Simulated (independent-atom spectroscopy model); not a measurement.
Th₃P₄: photoelectron survey

Material: Th₃P₄, density 8.512 g/cm³ (from a cell in the Crystallography Open Database). Simulated without chemical shifts from Dirac-Slater cross sections, dipole angular factors and TPP-2M paths; analyser transmission is flat. The TPP-2M gap parameter is set to 0, which shortens the paths if the solid is an insulator. The tabulated P 2p energy lies about 5 eV above that of elemental phosphorus, near the values of phosphates. At this photon energy non-dipole terms are ignored and TPP-2M is extrapolated. Listed are full shells bound by more than 14 eV, with kinetic energy above 150 eV and area above 1 % of the strongest (a doublet is listed only if both partners pass the cuts on binding and kinetic energy, and then whole if its stronger partner passes 1 %); Auger lines and the 2s levels of N, O and F are left out, and shallow levels are bands in real solids.

Conditions: photon energy 9251.7 eV, 60° between source and analyser.

```tsv
binding energy (eV)	assignment	relative intensity
16.6	Th 6p3/2	1.5
24.5	Th 6p1/2	0.92
85.4	Th 5d5/2	5.6
92.5	Th 5d3/2	4.4
182.0	Th 5p3/2	8.7
189.3	P 2s	2.0
229.0	Th 5p1/2	4.9
290.0	Th 5s	4.3
333.1	Th 4f7/2	4.9
342.4	Th 4f5/2	4.0
675.2	Th 4d5/2	28.8
712.1	Th 4d3/2	22.6
966.4	Th 4p3/2	34.9
1168.0	Th 4p1/2	19.1
1330.0	Th 4s	15.0
2145.5	P 1s	24.4
3332.0	Th 3d5/2	100.0
3491.0	Th 3d3/2	76.5
4046.0	Th 3p3/2	93.7
4830.0	Th 3p1/2	42.9
5182.0	Th 3s	27.9
```

Problem. How do the shares of the listed intensity compare with the atomic fractions?

Solution. Th: 95.0 % of the intensity, 42.9 % of the atoms; P: 5.0 % of the intensity, 57.1 % of the atoms. Subshell cross sections and mean free paths differ from peak to peak.
